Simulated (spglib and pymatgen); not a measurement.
**SiNi$_{2}$: one structure**

A powder of SiNi2 is hexagonal.

Simulated powder pattern, Ag Kα, λ = 0.560885 Å (kinematic, ideal powder, no thermal factors, no anomalous dispersion; the 18 strongest lines at most, above 1 %, up to 2θ = 30°):

| 2θ (°) | I/Imax (%) |
|---|---|
| 9.59 | 5.2 |
| 11.62 | 20 |
| 13.10 | 2.0 |
| 16.26 | 100 |
| 16.66 | 94 |
| 20.36 | 4.0 |
| 21.25 | 3.0 |
| 21.96 | 3.1 |
| 23.36 | 32 |
| 26.38 | 7.2 |
| 26.41 | 3.0 |
| 27.69 | 1.3 |
| 28.83 | 31 |
| 29.06 | 15 |

Q: Index the lines and give the lattice centring and cell parameters.

A: Centring P, a = b = 3.8726 Å, c = 4.9162 Å, α = β = 90.00°, γ = 120.00°. Lines: 9.59° (1 0 -1 0), 11.62° (1 0 -1 1), 13.10° (0002), 16.26° (1 0 -1 2), 16.66° (1 1 -2 0), 20.36° (2 0 -2 1), 21.25° (1 1 -2 2), 21.96° (1 0 -1 3), 23.36° (2 0 -2 2), 26.38° (0004), 26.41° (2 1 -3 1), 27.69° (2 0 -2 3), 28.83° (2 1 -3 2), 29.06° (3 0 -3 0). The structure behind the pattern has space group P6₃/mmc (No. 194); the lines alone need not fix it.

Structure: Materials Project mp-507, relaxed with DFT. (spglib and pymatgen; tolerance 0.01 Å.)
